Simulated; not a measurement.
CrCuO₂:
```cif
data_Cr3Cu3O6
_chemical_formula_sum 'Cu3 Cr3 O6'
_space_group_name_H-M_alt 'R-3m :H'
_space_group_IT_number 166
_space_group_name_Hall '-R 3 2"'
_cell_length_a 2.98231
_cell_length_b 2.98231
_cell_length_c 17.00476
_cell_angle_alpha 90.000
_cell_angle_beta 90.000
_cell_angle_gamma 120.000
loop_
_atom_site_label
_atom_site_type_symbol
_atom_site_symmetry_multiplicity
_atom_site_Wyckoff_symbol
_atom_site_fract_x
_atom_site_fract_y
_atom_site_fract_z
_atom_site_occupancy
Cu1 Cu 3 a 0.00000 0.00000 0.00000 1
Cr1 Cr 3 b 0.00000 0.00000 0.50000 1
O1 O 6 c 0.00000 0.00000 0.10799 1
```
(The calculation used a cell of 4 atoms; values per cell refer to that cell.)
The run is spin-polarised.

Relaxed at zero pressure with r²SCAN (plane waves, PAW).

The volume is lowered by 3 % and shape and atoms relax at that volume. What pressure results, and how do the axes share the change?

5.5 GPa; a -1.4 %, b -1.4 %, c -0.3 %; the energy rises by 5 meV/atom.

Give the new structure.


Space group R-3m, hexagonal axes (No. 166); a = 2.9420 Å, b = 2.9420 Å, c = 16.9497 Å, α = 90.00°, β = 90.00°, γ = 120.00°

```json
[
 {"atom": "Cu", "site": "3a", "symmetry": "-3m", "x": "0.0000", "y": "0.0000", "z": "0.0000"},
 {"atom": "Cr", "site": "3b", "symmetry": "-3m", "x": "0.0000", "y": "0.0000", "z": "0.5000"},
 {"atom": "O", "site": "6c", "symmetry": "3m", "x": "0.0000", "y": "0.0000", "z": "0.1076"}
]
```

The phase is kept; no other phase was compared at this pressure.

The cell was relaxed with r²SCAN under the symmetry of its start. Magnetic state: ferromagnetic, chosen from 4 collinear starts compared on coarse meshes (ties went to the first, and starts can fall back to one state), not a proven ground state. Other orbital occupations within this spin state were not tried. No Hubbard U is applied.

Potentials: the later of the program's two PAW sets.
